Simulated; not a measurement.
EuSbAu:
```xyz
6
Lattice="4.6978 0.0000 0.0000 -2.3489 4.0684 0.0000 0.0000 0.0000 8.4546" Properties=species:S:1:pos:R:3 pbc="T T T"
Eu     0.0000     0.0000     4.2273
Eu     0.0000     0.0000     0.0000
Sb     2.3489     1.3561     6.3409
Sb     0.0000     2.7123     2.1136
Au     0.0000     2.7123     6.3409
Au     2.3489     1.3561     2.1136
```
The run is spin-polarised.

This is the r²SCAN-relaxed structure.

Question: All from r²SCAN in a plane-wave PAW code, unless another level is named. Predict the magnetic order.

Answer: ferromagnetic.

Space group P6_3/mmc. The first step of the workflow began from a Materials Project structure, measured or hypothetical; the Crystallography Open Database files this formula in space group No. 194, but the cells were not matched. Its standing as an ambient phase is unchecked. The cell was relaxed with r²SCAN under the symmetry of its start; whether a distortion lowers the energy is not shown. Spin order of the final state: ferromagnetic, chosen from 2 collinear starts compared on coarse meshes (ties went to the first, and starts can fall back to one state), not a proven ground state. Caveat: open 4f shells can settle in a state that is not the lowest. Other orbital occupations within this spin state were not tried. No Hubbard U is applied. Scalar-relativistic: spin–orbit coupling is off unless named, which matters more the heavier the elements.

Potentials: the later of the program's two PAW sets.
